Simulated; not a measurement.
Input file for the program:

Input:
```yaml
crystal:
  lattice:
    - [4.3104403336, 0.0, 0.0]
    - [-2.1552201668, 3.7329508304, 0.0]
    - [0.0, 0.0, 7.0828152879]
  atoms:
    - { symbol: In, position: [0.6666666667, 0.3333333333, 0.5005504772] }
    - { symbol: In, position: [0.3333333333, 0.6666666667, 0.0005504772] }
    - { symbol: As, position: [0.6666666667, 0.3333333333, 0.8749495228] }
    - { symbol: As, position: [0.3333333333, 0.6666666667, 0.3749495228] }
kpoints:
  mp_grid: { grid: [8, 8, 4] }
  band_path:
    path:
      - [[0.0, 0.0, 0.0], [0.5, 0.0, 0.0], [0.3333333333, 0.3333333333, 0.0], [0.0, 0.0, 0.0], [0.0, 0.0, 0.5], [0.5, 0.0, 0.5], [0.3333333333, 0.3333333333, 0.5], [0.0, 0.0, 0.5]]  # Γ-M-K-Γ-A-L-H-A
      - [[0.5, 0.0, 0.5], [0.5, 0.0, 0.0]]  # L-M
      - [[0.3333333333, 0.3333333333, 0.5], [0.3333333333, 0.3333333333, 0.0]]  # H-K
      - [VBM, CBM]
    npoints: 12
hamiltonian:
  xc: r2scan
  pseudopotentials: { kind: paw }
scf:
  n_extra_bands: 8
  convergence: { dr2_threshold: 0.0000000001 }
  occupations: { method: fixed }
checkpoint: { write: static.run }
output:
  forces: true
  stress: true
  eigenvalues: true
  cutoff_correction: 700 eV
  dos:
    e_range: [-15.0, 12.0]
    de: 0.05
    nscf_kmesh: { grid: [11, 11, 6] }
    projected: { site_lists: { cell: [As, In] } }
```

Output (shortened):

```
Pseudopotential: In, paw, valence charge 13
Pseudopotential: As, paw, valence charge 15
Functional definition: r2SCAN
Crystal: 4 atoms, lattice volume = 113.967 Å³
Basis set: ecut = 500 eV, 2875 PW (Γ), exchange–correlation on 128×128×216 points (64 copies of the dense FFT grid, shifted against one another)
Bands: 36, of which v1, the nominal top of the filled ones, is band 28 counted from 1 (27 counted from 0)
Symmetry: 12 space group operations
Space group: P63mc (ITA 186), of the structure as read, at distance tolerance 4.8e-5 Å
k-points: 30 of 256 (time reversal used)
SCF iter   1: F=—  HF=-20954.312247 eV  |F-HF|=—  |Δ(HF+E_count)|=         —  Δρ=5.98e-3  dr2=2.26e-2  dr2_τ=1.52e-2  ethr=1.77e-3  ⟨swp⟩=5.0  Hψ=3892  notcnv=0  defer=179
preconditioner: auto → Resta (q_TF=auto, 2.424 Å⁻¹)
SCF iter   2: F=—  HF=-20954.324918 eV  |F-HF|=—  |Δ(HF+E_count)|=   1.27e-2  Δρ=2.42e-3  dr2=4.11e-3  dr2_τ=1.55e-4  ethr=4.03e-5  ⟨swp⟩=2.9  Hψ=2267  notcnv=0  defer=180
SCF iter   3: F=—  HF=-20954.325416 eV  |F-HF|=—  |Δ(HF+E_count)|=   4.99e-4  Δρ=8.55e-4  dr2=7.70e-4  dr2_τ=1.27e-5  ethr=7.34e-6  ⟨swp⟩=3.0  Hψ=1599  notcnv=0  defer=180
SCF iter   4: F=—  HF=-20954.325572 eV  |F-HF|=—  |Δ(HF+E_count)|=   1.56e-4  Δρ=2.10e-4  dr2=5.68e-5  dr2_τ=1.42e-6  ethr=1.37e-6  ⟨swp⟩=2.1  Hψ=1873  notcnv=0  defer=180
SCF iter   5: F=—  HF=-20954.325588 eV  |F-HF|=—  |Δ(HF+E_count)|=   1.52e-5  Δρ=6.42e-5  dr2=5.67e-6  dr2_τ=8.83e-8  ethr=1.02e-7  ⟨swp⟩=2.0  Hψ=1839  notcnv=0  defer=82
SCF iter   6: F=—  HF=-20954.325593 eV  |F-HF|=—  |Δ(HF+E_count)|=   5.74e-6  Δρ=9.80e-6  dr2=1.19e-7  dr2_τ=2.86e-9  ethr=1.01e-8  ⟨swp⟩=2.1  Hψ=1453  notcnv=0  defer=81
SCF iter   7: F=—  HF=-20954.325596 eV  |F-HF|=—  |Δ(HF+E_count)|=   3.02e-6  Δρ=2.63e-6  dr2=8.00e-9  dr2_τ=2.43e-10  ethr=2.12e-10  ⟨swp⟩=2.0  Hψ=1839  notcnv=0  defer=81
SCF iter   8: F=—  HF=-20954.325596 eV  |F-HF|=—  |Δ(HF+E_count)|=  2.18e-10  Δρ=4.91e-7  dr2=2.36e-10  dr2_τ=6.45e-12  ethr=1.43e-11  ⟨swp⟩=2.0  Hψ=1839  notcnv=0  defer=81
SCF iter   9: F=-20954.325596 eV  HF=-20954.325596 eV  |F-HF|=7.28e-12  |Δ(HF+E_count)|=  2.91e-10  Δρ=9.80e-8  dr2=1.00e-11  dr2_τ=1.38e-12  ethr=1.00e-12  ⟨swp⟩=10.3  Hψ=5037  notcnv=0
SCF 1 converged in 9 iterations: F = -20954.325596 eV  dr2 = 1.00e-11
NSCF: frozen V_eff on 28 k-points
NSCF: frozen V_eff on 28 k-points
NSCF: frozen V_eff on 9 k-points
NSCF: frozen V_eff on 3 k-points
NSCF: frozen V_eff on 3 k-points
NSCF: frozen V_eff on 3 k-points
NSCF: frozen V_eff on 3 k-points
NSCF: frozen V_eff on 3 k-points
NSCF: frozen V_eff on 3 k-points
NSCF: frozen V_eff on 3 k-points
NSCF: frozen V_eff on 124 k-points
NSCF: frozen V_eff on 64 k-points
SCF converged after 9 iterations
Free energy (F): -20954.325596 eV
Harris-Foulkes:  -20954.325596 eV  (|F-HF|=7.28e-12)
Internal energy: -20954.325596 eV  (E = F + TS)
E sigma→0 (E₀):  -20954.325596 eV
Estimated correction to a cutoff of 700 eV: -0.001947 eV
Fermi energy:    7.264659 eV
--- Per-component energies (eV) ---
  E_band       = -679.946235
  E_kinetic    = 692.039675
  E_local      = -6652.185714  (includes V_loc(G=0)·N_el)
  E_nonlocal   = -603.980508
  E_hartree    = 3215.115899
  E_xc         = -549.362292
  E_vxc        = -380.801098  (∫ρ·V_xc dr)
  E_paw        = -12066.307443  (= ΣΔE_a)
  E_vpaw       = -188.741314  (= ΣTr[D̂ρ^β])
  E_aug_tail   = 0.000001  (compensation charges beyond the density's cutoff)
  E_vtau       = 23.490879  (kinetic-family band-sum trace: ∫τ·v_τ [+ j·A + Jᵃ·Aᵃ] dr)
  E_ewald      = -4988.661491
  E_core_change = -0.983724  (= ΣΔE_core)
  E_smearing   =  0.000000  (= −TS)
  E_closure    = 0.000000  (closes the sum)
  Σ components = -20954.325596   (vs F -20954.325596, Δ=0.00e0)
  [band-id]    e_kinetic+e_local+e_nonlocal+2·e_hartree+e_vxc+e_vpaw+e_augmentation_tail+e_vtau = -679.946279   (vs E_band -679.946235, Δ=-4.44e-5)
--- Forces (eV/Å), atoms counted from 1 ---
  atom   1  In     0.00000000     0.00000000     0.00002129
  atom   2  In     0.00000000     0.00000000     0.00002129
  atom   3  As     0.00000000     0.00000000    -0.00002089
  atom   4  As     0.00000000     0.00000000    -0.00002089
  max |Σ_I F_I| component: 8.06e-7 eV/Å
--- Stress (GPa, compression-positive) ---
       -0.000011       0.000000       0.000000
        0.000000      -0.000011       0.000000
        0.000000       0.000000       0.000103
  P = ⅓ Tr σ = 0.0000 GPa (0.000 kbar)
--- Band table (eV; the first three rows and the last of 30) ---
  k-point 0: bands = ["-28.3344", "-28.3343", "-28.3322", "-28.3322", "-28.3321", "-28.3321", "-28.3235", "-28.3235", "-28.3232", "-28.3232", "-7.7436", "-7.6258", "-7.6212", "-7.6212", "-7.6010", "-7.6010", "-7.5115", "-7.5115", "-7.4905", "-7.4905", …
  k-point 1: bands = ["-28.3344", "-28.3343", "-28.3322", "-28.3322", "-28.3321", "-28.3321", "-28.3235", "-28.3235", "-28.3233", "-28.3233", "-7.7273", "-7.6441", "-7.6187", "-7.6187", "-7.6045", "-7.6045", "-7.5080", "-7.5080", "-7.4932", "-7.4932", …
  k-point 2: bands = ["-28.3344", "-28.3344", "-28.3321", "-28.3321", "-28.3321", "-28.3321", "-28.3234", "-28.3234", "-28.3234", "-28.3234", "-7.6867", "-7.6867", "-7.6121", "-7.6121", "-7.6121", "-7.6121", "-7.5001", "-7.5001", "-7.5001", "-7.5001", …
  k-point 29: bands = ["-28.3341", "-28.3341", "-28.3322", "-28.3322", "-28.3321", "-28.3321", "-28.3233", "-28.3233", "-28.3232", "-28.3232", "-7.7698", "-7.7698", "-7.5764", "-7.5764", "-7.5732", "-7.5732", "-7.5080", "-7.5080", "-7.4991", "-7.4991", …
```

Cost: roughly 100 core-seconds on shared cores.

Space group P6_3mc (wurtzite). The workflow started from a Materials Project entry (that database holds measured and hypothetical structures alike); the Crystallography Open Database copy checked does not list it. It is not the phase usual at ambient conditions (space group No. 216). The r²SCAN relaxation kept the symmetry of its start; its stability against distortions is not shown here. Scalar-relativistic: spin–orbit coupling is off unless named, which matters more the heavier the elements.

Potentials: the later of the program's two PAW sets.

The program is a plane-wave DFT code.
